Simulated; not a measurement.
A run. Input:

Input:
```yaml
crystal:
  lattice:
    - [-3.1424128193, 3.1424128193, 3.1424128193]
    - [3.1424128193, -3.1424128193, 3.1424128193]
    - [3.1424128193, 3.1424128193, -3.1424128193]
  atoms:
    - { symbol: Hg, position: [0.0, 0.0, 0.5] }
    - { symbol: Hg, position: [0.0, 0.5, 0.0] }
    - { symbol: Hg, position: [0.5, 0.5, 0.5] }
    - { symbol: Hg, position: [0.5, 0.0, 0.0] }
    - { symbol: Pt, position: [0.0, 0.0, 0.0] }
kpoints:
  mp_grid: { grid: [9, 9, 9] }
hamiltonian:
  xc: r2scan
  pseudopotentials: { kind: paw }
scf:
  occupations: { method: gaussian, width: 0.1 }
relax:
  f_tol: 0.01
  max_steps: 60
  cell: { stress_tol: 0.008 }
output: { eigenvalues: true }
```

Output (shortened):

```
Pseudopotential: Hg, paw, valence charge 20
Pseudopotential: Pt, paw, valence charge 18
Functional definition: r2SCAN
Crystal: 5 atoms, lattice volume = 124.122 Å³
Basis set: ecut = 500 eV, 3103 PW (Γ), exchange–correlation on 160×160×160 points (64 copies of the dense FFT grid, shifted against one another)
Bands: 59, of which v1, the nominal top of the filled ones, is band 49 counted from 1 (48 counted from 0)
Symmetry: 48 space group operations
Space group: Im-3m (ITA 229), of the structure as read, at distance tolerance 5.0e-5 Å
k-points: 35 of 729
SCF iter   1: F=—  HF=-67848.855530 eV  |F-HF|=—  |Δ(HF+E_count)|=         —  Δρ=9.48e-3  dr2=1.17e-1  dr2_τ=4.87e-2  ethr=1.77e-3  ⟨swp⟩=6.3  Hψ=7102  notcnv=0  defer=24
preconditioner: auto → Kerker (q_TF=auto, 2.623 Å⁻¹)
SCF iter   2: F=—  HF=-67848.841718 eV  |F-HF|=—  |Δ(HF+E_count)|=   1.38e-2  Δρ=4.37e-3  dr2=2.42e-2  dr2_τ=3.23e-3  ethr=1.19e-4  ⟨swp⟩=2.1  Hψ=3394  notcnv=0  defer=49
SCF iter   3: F=—  HF=-67848.838583 eV  |F-HF|=—  |Δ(HF+E_count)|=   3.13e-3  Δρ=1.53e-3  dr2=5.80e-3  dr2_τ=3.75e-4  ethr=2.47e-5  ⟨swp⟩=2.0  Hψ=2698  notcnv=0  defer=49
SCF iter   4: F=—  HF=-67848.837953 eV  |F-HF|=—  |Δ(HF+E_count)|=   6.30e-4  Δρ=5.88e-4  dr2=1.02e-3  dr2_τ=7.57e-5  ethr=5.92e-6  ⟨swp⟩=1.9  Hψ=2118  notcnv=0  defer=49
SCF iter   5: F=—  HF=-67848.837835 eV  |F-HF|=—  |Δ(HF+E_count)|=   1.18e-4  Δρ=2.71e-4  dr2=1.70e-4  dr2_τ=3.10e-6  ethr=1.04e-6  ⟨swp⟩=2.8  Hψ=2975  notcnv=0  defer=49
SCF iter   6: F=—  HF=-67848.837843 eV  |F-HF|=—  |Δ(HF+E_count)|=   7.97e-6  Δρ=7.70e-5  dr2=5.82e-6  dr2_τ=4.49e-7  ethr=1.73e-7  ⟨swp⟩=2.1  Hψ=2964  notcnv=0  defer=49
SCF iter   7: F=—  HF=-67848.837838 eV  |F-HF|=—  |Δ(HF+E_count)|=   4.57e-6  Δρ=2.61e-5  dr2=8.47e-7  dr2_τ=8.93e-8  ethr=5.93e-9  ⟨swp⟩=2.0  Hψ=3045  notcnv=0  defer=49
SCF iter   8: F=-67848.837839 eV  HF=-67848.837839 eV  |F-HF|=2.34e-9  |Δ(HF+E_count)|=   1.82e-7  Δρ=4.01e-6  dr2=2.12e-8  dr2_τ=4.53e-9  ethr=1.02e-10  ⟨swp⟩=8.6  Hψ=9399  notcnv=0
SCF 1 converged in 8 iterations: F = -67848.837839 eV  dr2 = 2.12e-8
relax step   1: F+E_penalty+E_count = -67848.83783856 eV  Δ(F+E_penalty+E_count) = +0.000e0 eV  max|allowed force component| = 0.0 eV/Å  Δτ_max = 0.0000 Å  P = +0.004 GPa  Ω = 124.122 Å³  (8 SCF iters, dr2 threshold 1.00e-7 eV, accepted)
Crystal: 5 atoms, lattice volume = 124.122 Å³
iter 1 solved again at ethr=2.49e-8 eV; its pass at ethr=3.10e-3 eV (dr2=2.44e-5 eV) is discarded
SCF iter   1: F=—  HF=-67848.837832 eV  |F-HF|=—  |Δ(HF+E_count)|=         —  Δρ=4.16e-6  dr2=2.16e-8  dr2_τ=4.76e-9  ethr=2.49e-8  ⟨swp⟩=3.6  Hψ=12432  notcnv=0
preconditioner: auto → Kerker (q_TF=auto, 2.623 Å⁻¹)
SCF iter   2: F=—  HF=-67848.837839 eV  |F-HF|=—  |Δ(HF+E_count)|=   6.42e-6  Δρ=2.14e-6  dr2=6.08e-9  dr2_τ=4.61e-10  ethr=2.21e-11  ⟨swp⟩=2.1  Hψ=3785  notcnv=0
SCF iter   3: F=—  HF=-67848.837839 eV  |F-HF|=—  |Δ(HF+E_count)|=   3.16e-9  Δρ=9.95e-7  dr2=1.53e-9  dr2_τ=5.22e-11  ethr=6.20e-12  ⟨swp⟩=2.0  Hψ=2898  notcnv=0
SCF iter   4: F=—  HF=-67848.837839 eV  |F-HF|=—  |Δ(HF+E_count)|=   1.12e-9  Δρ=1.93e-7  dr2=6.63e-11  dr2_τ=3.15e-12  ethr=1.56e-12  ⟨swp⟩=2.0  Hψ=3084  notcnv=0
SCF iter   5: F=—  HF=-67848.837839 eV  |F-HF|=—  |Δ(HF+E_count)|=  2.91e-11  Δρ=7.40e-8  dr2=1.02e-11  dr2_τ=5.93e-13  ethr=1.00e-12  ⟨swp⟩=1.0  Hψ=2065  notcnv=0
SCF iter   6: F=—  HF=-67848.837839 eV  |F-HF|=—  |Δ(HF+E_count)|=  2.91e-11  Δρ=3.15e-8  dr2=2.94e-12  dr2_τ=2.74e-13  ethr=1.00e-12  ⟨swp⟩=1.0  Hψ=2065  notcnv=0
SCF iter   7: F=-67848.837839 eV  HF=-67848.837839 eV  |F-HF|=2.91e-11  |Δ(HF+E_count)|=  2.91e-11  Δρ=8.17e-9  dr2=1.00e-13  dr2_τ=1.17e-14  ethr=1.00e-12  ⟨swp⟩=4.8  Hψ=7002  notcnv=0
SCF 2 converged in 7 iterations: F = -67848.837839 eV  dr2 = 1.00e-13
relax step   2: F+E_penalty+E_count = -67848.83783857 eV  Δ(F+E_penalty+E_count) = -1.040e-8 eV  max|allowed force component| = 0.0 eV/Å  Δτ_max = 0.0000 Å  P = +0.004 GPa  Ω = 124.122 Å³  stress off target by 3.64e-3 GPa  SCF on the basis re-selected at this …
basis re-selected at this cell: Δ(F+E_penalty+E_count) = -1.040e-8 eV, ΔP = +0.000 GPa vs the last step
the relaxation is at rest under the 48 symmetry operations that the run kept from its start: a minimum is not shown …
SCF converged after 7 iterations
Stability not checked: this state was not tested for a lower state beside it, because too few of the mixer's solves of this state at the end of the SCF gave a …
Free energy (F): -67848.837839 eV
Harris-Foulkes:  -67848.837839 eV  (|F-HF|=2.91e-11)
Internal energy: -67848.835446 eV  (E = F + TS)
E sigma→0 (E₀):  -67848.836642 eV
Entropy (-TS):   -0.002393 eV (-0.479 meV/atom)
Fermi energy:    13.715800 eV
--- Per-component energies (eV) ---
  E_band       = -2056.439984
  E_kinetic    = 3054.804734
  E_local      = -13678.352543  (includes V_loc(G=0)·N_el)
  E_nonlocal   = 495.724728
  E_hartree    = 5803.846024
  E_xc         = -1084.042676
  E_vxc        = -1498.926997  (∫ρ·V_xc dr)
  E_paw        = -49365.102945  (= ΣΔE_a)
  E_vpaw       = -2139.706543  (= ΣTr[D̂ρ^β])
  E_aug_tail   = 0.001707  (compensation charges beyond the density's cutoff)
  E_vtau       = 102.322878  (kinetic-family band-sum trace: ∫τ·v_τ [+ j·A + Jᵃ·Aᵃ] dr)
  E_ewald      = -13074.887270
  E_core_change = -0.827205  (= ΣΔE_core)
  E_smearing   = -0.002393  (= −TS)
  E_closure    = 0.000000  (closes the sum)
  Σ components = -67848.837839   (vs F -67848.837839, Δ=0.00e0)
  [band-id]    e_kinetic+e_local+e_nonlocal+2·e_hartree+e_vxc+e_vpaw+e_augmentation_tail+e_vtau = -2056.439987   (vs E_band -2056.439984, Δ=-3.18e-6)
--- Forces (eV/Å), atoms counted from 1 ---
  atom   1  Hg     0.00000000     0.00000000     0.00000000
  atom   2  Hg     0.00000000     0.00000000     0.00000000
  atom   3  Hg     0.00000000     0.00000000     0.00000000
  atom   4  Hg     0.00000000     0.00000000     0.00000000
  atom   5  Pt     0.00000000     0.00000000     0.00000000
  max |Σ_I F_I| component: 0.0 eV/Å
--- Stress (GPa, compression-positive) ---
        0.003636       0.000000       0.000000
        0.000000       0.003636       0.000000
        0.000000       0.000000       0.003636
  P = ⅓ Tr σ = 0.0036 GPa (0.036 kbar)
--- Band table (eV; the first three rows and the last of 35) ---
  k-point 0: bands = ["-103.7973", "-103.7960", "-103.7960", "-103.7960", "-86.8436", "-51.6429", "-51.6429", "-51.6429", "-51.6386", "-51.6386", "-51.6386", "-51.6136", "-51.6136", "-51.6136", "-51.6133", "-51.6133", "-51.6034", "-40.4729", "-40.4729", …
  k-point 1: bands = ["-103.7973", "-103.7961", "-103.7960", "-103.7960", "-86.8436", "-51.6426", "-51.6426", "-51.6420", "-51.6382", "-51.6382", "-51.6377", "-51.6144", "-51.6144", "-51.6142", "-51.6137", "-51.6135", "-51.6040", "-40.4733", "-40.4731", …
  k-point 2: bands = ["-103.7972", "-103.7962", "-103.7960", "-103.7960", "-86.8436", "-51.6419", "-51.6419", "-51.6394", "-51.6367", "-51.6366", "-51.6350", "-51.6167", "-51.6166", "-51.6164", "-51.6150", "-51.6130", "-51.6058", "-40.4743", "-40.4736", …
  k-point 34: bands = ["-103.7968", "-103.7967", "-103.7967", "-103.7954", "-86.8436", "-51.6450", "-51.6445", "-51.6386", "-51.6386", "-51.6377", "-51.6362", "-51.6157", "-51.6157", "-51.6152", "-51.6086", "-51.6086", "-51.6081", "-40.4762", "-40.4762", …
--- Relaxed structure (1 steps of the walk, 1 accepted, 1 SCFs on fresh bases) ---
  F+E_penalty+E_count = -67848.83783857 eV   max|allowed force component| = 0.0 eV/Å   (the final SCF, on the basis selected at the relaxed cell)
  cell:  # Å, volume = 124.1223 Å³
    - [-3.1424128193, 3.1424128193, 3.1424128193]
    - [3.1424128193, -3.1424128193, 3.1424128193]
    - [3.1424128193, 3.1424128193, -3.1424128193]
  atoms:
    - { symbol: Hg, position: [0.0, 0.0, 0.5] }
    - { symbol: Hg, position: [0.0, 0.5, 0.0] }
    - { symbol: Hg, position: [0.5, 0.5, 0.5] }
    - { symbol: Hg, position: [0.5, 0.0, 0.0] }
    - { symbol: Pt, position: [0.0, 0.0, 0.0] }
```

Cost: roughly 29 core-seconds on shared cores.

The first step of the workflow began from a Materials Project structure, measured or hypothetical; the Crystallography Open Database files this formula in space group No. 229, but the cells were not matched. Its standing as an ambient phase is unchecked. Symmetry was held in the r²SCAN relaxation; its stability against distortions is not shown here. The run is not spin-polarised. Spin–orbit coupling is left out wherever it is not named.

Potentials: the later of the program's two PAW sets.

The program is a plane-wave DFT code.
